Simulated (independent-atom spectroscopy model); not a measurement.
Angle-resolved photoemission from 4 nm Ga₂O₃ on Al₂O₃

Simulated: angle-resolved photoelectron peak ratio of a uniform film on a substrate, with effective attenuation lengths from TPP-2M inelastic mean free paths (nominal band gaps) corrected for elastic scattering by the single-scattering albedo, Dirac-Hartree-Slater cross sections, magic-angle geometry in the dipole approximation. Angles are from the surface normal. Film Ga₂O₃ (5.72 g/cm³) on Al₂O₃ (3.95 g/cm³), photon energy 1486.7 eV, peaks Ga 2p3/2 (film) and Al 2s (substrate).

Attenuation lengths: 0.721 nm for the film peak in the film, 2.09 nm for the substrate peak in the film and 2.81 nm in the substrate.

The ratio is R = R∞·[1 − exp(−d/(L_f cos θ))]/exp(−d/(L_s cos θ)), with L_f and L_s the first two lengths and R∞ = 5.700 the ratio of the bulk signals, which holds the third.

| emission angle (°) | film/substrate ratio |
| --- | --- |
| 0 | 38.6 |
| 10 | 39.8 |
| 20 | 43.8 |
| 30 | 52.1 |
| 40 | 69.6 |
| 45 | 85.8 |
| 50 | 113 |
| 55 | 161 |
